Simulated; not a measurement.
**SnO2: Field gradients at the nuclei**

The cell is a computed structure from the Materials Project (it need not be an observed phase), taken as it stands.

```cif
data_SnO2
_symmetry_space_group_name_H-M 'P4_2/mnm'
_symmetry_Int_Tables_number 136
_cell_length_a 4.7648
_cell_length_b 4.7648
_cell_length_c 3.2075
_cell_angle_alpha 90.000
_cell_angle_beta 90.000
_cell_angle_gamma 90.000
loop_
_atom_site_label
_atom_site_type_symbol
_atom_site_symmetry_multiplicity
_atom_site_Wyckoff_symbol
_atom_site_fract_x
_atom_site_fract_y
_atom_site_fract_z
Sn Sn 2 a 0.5000 0.5000 0.5000
O O 4 f 0.1940 0.8060 0.5000
```

One atom of each set is listed.

The numbers come from a DFT calculation (r2SCAN, plane waves and PAW, scalar-relativistic, 500 eV cutoff, Γ-centred 7×7×10 k-points, Fermi–Dirac smearing 0.01 eV).

V_zz is the principal component of the electric field gradient with the largest magnitude, η = (V_xx − V_yy)/V_zz and C_Q = eQV_zz/h.

¹⁷O: I = 5/2, Q = -25.58 mb. Q values from Pyykkö, Mol. Phys. 116, 1328 (2018).

| site | atoms | first shell | V_zz (10²¹ V/m²) | η | C_Q (MHz) |
| --- | --- | --- | --- | --- | --- |
| Sn | 2 | 6 O at 2.06–2.07 Å | 5.45 | 0.69 | – |
| O | 4 | 3 Sn at 2.06–2.07 Å | -10.53 | 0.11 | 6.51 |

At O V_zz stands upright on the plane through its three neighbours (within 1°).

Sn has no stable isotope with a ground-state quadrupole moment in the table, so no C_Q is given.

Without spin–orbit coupling (the program notes it for Sn) the gradients can shift by some per cent, and by up to a factor of two, as the program warns. With these PAW files V_zz is typically within 2 to 3 % of all-electron values, but misses above 10 % occur on Sn.

The run behind this (6 atoms in its input) needed 45 s of wall time on one thread of Arm Neoverse N1, with a peak memory of 0.56 GiB. The command was `dft run input.yaml --threads 1 --pin off --max-ram 3072MiB --backend cpu --events-out ev --progress --plain --runs-dir out`. The host was shared, so the time is rough. The program was a development build.
